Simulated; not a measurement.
A starting guess for Pt:

```yaml
crystal:
  lattice:
    - [0.00000, 1.96000, 1.96000]
    - [1.96000, 0.00000, 1.96000]
    - [1.96000, 1.96000, 0.00000]
  atoms:
    - { symbol: Pt, position: [0.00000, 0.00000, 0.00000] }
```

What pressure does plane-wave PAW LDA find here?

-6.0 GPa.

Cell and atoms are relaxed under the start's symmetry. What changes?

The volume shrinks by 2.0 % and the energy changes by -6 meV/atom; space group Fm-3m. Structure at the end of this first relaxation, on a 14×14×14 k-mesh:
```yaml
crystal:
  lattice:
    - [0.00000, 1.94657, 1.94657]
    - [1.94657, 0.00000, 1.94657]
    - [1.94657, 1.94657, 0.00000]
  atoms:
    - { symbol: Pt, position: [0.00000, 0.00000, 0.00000] }
```

Symmetry was held in the LDA relaxation. The run is not spin-polarised. Spin–orbit coupling is left out wherever it is not named.

Potentials: the later of the program's two PAW sets, made for PBE and used here with LDA, which can shift the pressure and the lattice constant somewhat.
